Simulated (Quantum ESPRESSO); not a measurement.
Quadrupole interaction in ZrO₂

```yaml
crystal:
  lattice:
    - [4.86771, 0.00000, 0.00000]
    - [0.00000, 4.86771, 0.00000]
    - [0.00000, 0.00000, 3.25880]
  atoms:
    - { symbol: Zr, position: [0.00000, 0.00000, 0.00000] }
    - { symbol: Zr, position: [0.50000, 0.50000, 0.50000] }
    - { symbol: O, position: [0.69440, 0.30560, 0.00000] }
    - { symbol: O, position: [0.30560, 0.69440, 0.00000] }
    - { symbol: O, position: [0.19440, 0.19440, 0.50000] }
    - { symbol: O, position: [0.80560, 0.80560, 0.50000] }
```
The cell comes from the Materials Project (a computed structure). It is ZrO2 in P4₂/mnm; whether this form has been observed was not checked. Stability against distortions was not tested. The run has no spin polarisation.

Principal values are ordered |Vxx| ≤ |Vyy| ≤ |Vzz|, η = (Vxx − Vyy)/Vzz, and C_Q = eQVzz/h is given by its size. Cores are frozen. Against all-electron runs on small test molecules, this scheme's |Vzz| missed by −2 to +6 % on O. Zr had no test against all-electron runs.

Quadrupole moments taken as inputs (sizes, barn, from the tables of PySCF and pymatgen): ⁹¹Zr 0.176, ¹⁷O 0.0256.

Question: What do the calculations give at each independent site (field gradients by a PBE PAW density (pw.x of a modified build of Quantum ESPRESSO, JTH datasets) with the all-electron reconstruction of Petrilli and co-workers, 22.5 Ha, k-mesh 5×5×7 through Γ)?

Answer: 
```
site                  site symmetry  Vzz (a.u.)   η_Q  ∣C_Q∣ (MHz)
--------------------  -------------  ----------  ----  -----------
Zr (atoms 1, 2)                 mmm       0.696  0.74  28.8 (⁹¹Zr)
O (atoms 3, 4, 5, 6)            m2m      -0.114  0.65   0.68 (¹⁷O)
```
